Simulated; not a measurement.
CdGeAs₂ and its competing phases

These are results of DFT PBE, scalar-relativistic, plane waves, PAW, not measurements. Settings: cutoff 420 eV, Γ-centred meshes spaced at most about 0.3 Å⁻¹, and about 0.25 Å⁻¹ or finer for metals (2π included), Gaussian smearing. No spin polarisation.

Formation energies are uncorrected and refer to the elements' standard structures at the same level.

Temperature and zero-point effects are left out. The reference form of As is held partly by dispersion forces, which this level lacks.

The competitors are the elements and 7 reference phases of this chemical system (from databases or known types: Cd2GeAs4, Cd3As, Cd3As2, CdAs2, CdGeAs2, GeAs, GeAs2), relaxed at the same level; other known phases may be missing.

The candidate was reached from: LiVS2 type (P-3m1).

```cif
data_structure
_symmetry_space_group_name_H-M 'P-3m1'
_symmetry_Int_Tables_number 164
_cell_length_a 3.8005
_cell_length_b 3.8005
_cell_length_c 6.8908
_cell_angle_alpha 90.000
_cell_angle_beta 90.000
_cell_angle_gamma 120.000
_cell_volume 86.19
loop_
_atom_site_label
_atom_site_type_symbol
_atom_site_symmetry_multiplicity
_atom_site_Wyckoff_symbol
_atom_site_fract_x
_atom_site_fract_y
_atom_site_fract_z
_atom_site_occupancy
Cd1 Cd 1 a 0.00000 0.00000 0.00000 1
Ge1 Ge 1 b 0.00000 0.00000 0.50000 1
As1 As 2 d 0.33333 0.66667 0.27165 1
```

Task: Where does it stand against these competitors?

Result: Not the lowest form: another structure of the same formula lies lower. Its formation energy is 0.129 eV/atom. The lowest competing phase at this composition is this:

```
  phase      space group             source  share of atoms  ΔE_f (eV/atom)
CdGeAs2  I-42d (No. 122)  Materials Project          1.0000          -0.098
```

The candidate lies 0.23 eV/atom above this phase. The candidate matches no cell in the subsets of the Crystallography Open Database and the Materials Project at hand. The margin is far too high for a likely synthesis.
